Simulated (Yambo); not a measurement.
Yambo run on Ge₃Te₂Se (space group P-3m1, No. 164). The wavefunctions come from this Quantum ESPRESSO step (PBE, PseudoDojo stringent norm-conserving files, scalar-relativistic):

```
&CONTROL
  calculation = 'nscf'
  pseudo_dir = './pseudo'
  outdir = './out'
/
&SYSTEM
  ibrav = 0
  nat = 6
  ntyp = 3
  ecutwfc = 124.0
  ecutrho = 496.0
  occupations = 'fixed'
  force_symmorphic = .true.
  nbnd = 541
/
&ELECTRONS
  conv_thr = 6.000000000000001e-09
  diago_full_acc = .true.
  diago_thr_init = 1e-08
/
ATOMIC_SPECIES
Ge 72.6300 Ge.upf
Se 78.9710 Se.upf
Te 127.6000 Te.upf
CELL_PARAMETERS angstrom
  4.098382863898   0.000000000000   0.000000000000
 -2.049191431949   3.549303674570   0.000000000000
  0.000000000000   0.000000000000  10.056691688000
ATOMIC_POSITIONS crystal
Ge   0.000000000000   0.000000000000   0.500000000000
Ge   0.333333333333   0.666666666667   0.151829347100
Ge   0.666666666667   0.333333333333   0.848170652900
Se   0.000000000000   0.000000000000   0.000000000000
Te   0.333333333333   0.666666666667   0.674188049700
Te   0.666666666667   0.333333333333   0.325811950300
K_POINTS automatic
3 3 1 0 0 0
```

Yambo input:

```
rim_cut
gw0
dyson
el_el_corr
HF_and_locXC
ppa
em1d
RandQpts= 1000000
RandGvec= 1 Ry
EXXRLvcs= 124 Ry
VXCRLvcs= 496 Ry
Chimod= "HARTREE"
% BndsRnXp
 30 | 540 |
%
NGsBlkXp= 12 Ry
% LongDrXp
 1.0 | 1.0 | 1.0 |
%
PPAPntXp= 27.2114 eV
% GbndRnge
 1 | 540 |
%
GTermKind= "BG"
DysSolver= "n"
ExtendOut
% QPkrange
 1 | 1 | 69 | 70 |
 3 | 3 | 69 | 70 |
%
```

k points by index: 1 = Γ, 3 = K.

Resulting energies as the program prints them:

```
#    K-point    Band    Eo [eV]    E [eV]    E-Eo [eV]    Vxc [eV]    Vnlxc [eV]    Sc|Eo [eV]    Sc|E [eV]    dSc/dw|Eo [eV]    Re(Z)    Im(Z)
#
    1    69    0.000000    -0.350892    -0.350892    -13.90469    -14.51688    0.161367    0.261296    -7.747945    0.778369    -0.001626
    1    70    1.483788    1.382025    -0.101763    -11.99206    -8.504258    -3.618063    -3.589566    -7.628791    0.781031    -0.001645
    3    69    -1.843515    -2.295859    -0.452344    -12.57350    -13.89310    0.736251    0.867255    -7.878746    0.775466    -0.001973
    3    70    2.772083    2.717428    -0.054655    -13.23488    -9.498670    -3.806537    -3.790869    -7.819364    0.776782    -0.001785
```
(The two width columns are left out.) Convergence of these settings isn't established.

Spin-orbit coupling is not included.

Geometry relaxed with PBEsol.

The structure is a Materials Project entry; no match was found in the copy of COD used, and its stability was not checked.
